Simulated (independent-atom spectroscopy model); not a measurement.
**Angle-resolved photoemission from 2.9 nm Cr on Si**

Simulated: angle-resolved photoelectron peak ratio of a uniform film on a substrate, with effective attenuation lengths from TPP-2M inelastic mean free paths (nominal band gaps) corrected for elastic scattering by the single-scattering albedo, Dirac-Hartree-Slater cross sections, magic-angle geometry in the dipole approximation. Angles are from the surface normal. Film Cr (6.81 g/cm³) on Si (2.33 g/cm³), photon energy 9251.7 eV, peaks Cr 1s (film) and Si 1s (substrate).

Attenuation lengths: 3.99 nm for the film peak in the film, 8.26 nm for the substrate peak in the film and 12.1 nm in the substrate.

The ratio is R = R∞·[1 − exp(−d/(L_f cos θ))]/exp(−d/(L_s cos θ)), with L_f and L_s the first two lengths and R∞ = 3.789 the ratio of the bulk signals, which holds the third.

```tsv
emission angle (°)	film/substrate ratio
0	2.78
10	2.83
20	2.97
30	3.23
40	3.67
45	4.00
50	4.43
55	5.02
```
